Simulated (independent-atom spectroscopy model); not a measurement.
## Angle-resolved photoemission from 2.5 nm Be on GaAs

Calculated: angle-resolved photoelectron peak ratio of a uniform film on a substrate, with effective attenuation lengths from TPP-2M inelastic mean free paths (nominal band gaps) corrected for elastic scattering by the single-scattering albedo, Dirac-Hartree-Slater cross sections, magic-angle geometry in the dipole approximation. Angles are from the surface normal. Film Be (1.73 g/cm³) on GaAs (5.32 g/cm³), photon energy 1486.7 eV, peaks Be 1s (film) and Ga 2p3/2 (substrate).

Attenuation lengths: 3.10 nm for the film peak in the film, 1.07 nm for the substrate peak in the film and 0.826 nm in the substrate.

The ratio is R = R∞·[1 − exp(−d/(L_f cos θ))]/exp(−d/(L_s cos θ)), with L_f and L_s the first two lengths and R∞ = 0.1780 the ratio of the bulk signals, which holds the third.

```
emission angle (°)  film/substrate ratio
                 0                  1.02
                10                  1.07
                20                  1.23
                30                  1.60
                40                  2.44
                45                  3.29
                50                  4.81
                55                  7.88
```
